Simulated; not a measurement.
Formation energies at 0 K from the unnamed program at the PBE level (PAW), against the elements in the same set-up, with no fitted corrections:

| phase | ΔH_f (eV/atom) |
|---|---|
| TaC, rock salt | -0.600 |
| Ta4C3, R-3m (Ta on 6c, C on 6c, Ta on 6c, C on 3a) | -0.631 |
| Ta2C, P4/nmm (Ta on 2a, Ta on 2c, C on 2c) | 0.383 |

Question: Is Ta2C, P4/nmm (Ta on 2a, Ta on 2c, C on 2c) stable against these phases and the elements, and how far in energy is it from their lowest mixture of the same composition?

Answer: No. Among the phases listed, the lowest competing mixture is 0.78 Ta4C3 + 0.22 Ta (fractions of atoms) at -0.491 eV/atom, so it lies 873 meV/atom above it and would decompose. The full set behind this holds at least three quarters of the ordered compounds of these elements in the selection from the Crystallography Open Database that was checked; the known close-packed form of Ta2C is not among the phases listed. Further phases could only raise the distance, not make this cell stable.

Constructed cells (a structure type filled with these elements, in neither database checked): Ta2C, P4/nmm (Ta on 2a, Ta on 2c, C on 2c). Typed or built starts, not in the databases checked: Ta4C3, R-3m (Ta on 6c, C on 6c, Ta on 6c, C on 3a). All cells were relaxed under the symmetry of their starts (and spin orders); stability against distortions was not tested throughout. Named crystals with no word on spin ran without spin polarisation. Spin–orbit coupling is left out wherever it is not named.

Potentials: the earlier of the program's two PAW sets.

Formation energies count from the lowest solids of the elements computed at the same level, not from gases.
